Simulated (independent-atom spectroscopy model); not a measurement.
Model calculation of the refractive index n = 1 − δ + i β from Henke atomic scattering factors, independent atoms; the tables cover 30 eV to 30 keV.

The intended calculation: Pr₂Ga₁₂Ni, density 6.815 g/cm³, photon energy 4510.8 eV.

Q: This was typed. What does the program do?

```yaml
formula: Pr2Ga12Ni
density: 0.6815   # g/cm3
photon_energy: 4510.8   # eV
```

A: It runs and returns δ = 5.942e-06, β = 4.640e-07. The density was typed ten times too small, and δ and β scale with it. The sound input gives δ = 5.942e-05 and β = 4.640e-06.
